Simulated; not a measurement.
**ZrAg2: reading a single point**

```
Ag Zr
1.0
     0.00000    3.90980    3.90980
     3.90980    0.00000    3.90980
     3.90980    3.90980    0.00000
Ag Zr
4 2
Direct
  0.62500 0.62500 0.62500
  0.12500 0.62500 0.62500
  0.62500 0.62500 0.12500
  0.62500 0.12500 0.62500
  0.00000 0.00000 0.00000
  0.25000 0.25000 0.25000
```

Single point with PBE, no spin polarisation. Cutoff 420 eV, PAW datasets, 8×8×8 Γ-centred k mesh, gaussian filling (width 0.0184 eV).

- Stress: The pressure is -1.4 GPa (compression positive), so with the atoms held at these fractions the cell would first shrink.
- Electronic structure: It is a metal, with about 12 states/eV a cell as the mean within 0.25 eV of the Fermi level, mostly Zr d (75 %).
- Contacts: Ag–Ag at 2.76 Å: least valence density 0.27 e/Å³ and ELF 0.18 there. Ag–Zr at 3.24 Å: least valence density 0.15 e/Å³ and ELF 0.21 there. Zr–Zr at 3.39 Å: least valence density 0.12 e/Å³ and ELF 0.21 there. These are pseudo-fields; inside the PAW spheres they differ from the all-electron ones.
- Formation energy: 0.15 eV an atom against the elements' usual phases (free molecules for gases, crystals otherwise, with no correction for O₂ or N₂), so at this geometry it isn't bound against them. Relaxing would lower it.

Origin: a known structure type with other elements, at an estimated volume, so it need not be a known compound. Caveats: many states at the Fermi level without spin polarisation, so a magnetic state may lie lower.

Cost: the run behind this (6 atoms in its input) took 42 s on one thread (processor not recorded). The program was a development build.
